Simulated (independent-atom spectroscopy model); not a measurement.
**Electron backscattering and penetration of Li₄Ti₂Fe₃Co₃O₁₆**

Material: Li₄Ti₂Fe₃Co₃O₁₆, density 4.215 g/cm³ (from a DFT-relaxed cell). Monte Carlo simulation with 6000 electron tracks, free-atom Dirac elastic cross sections and the Joy-Luo stopping power; no straggling, secondaries or channelling.

Beam tilt 70° from the normal.

```
beam (keV)  backscatter coefficient  mean exit energy / beam energy  depth holding 99 % of tracks (nm)  median deposition depth (nm)  radius holding 90 % of exits (nm)
        20                     0.51                            0.78                               1800                           450                               1200
        25                     0.52                            0.78                               2600                           670                               1800
        30                     0.51                            0.79                               3600                           950                               2600
```

Run: 1.4 s of CPU time on 1 thread of Intel(R) Xeon(R) Processor @ 2.60GHz (shared host), peak memory 0.87 GiB.
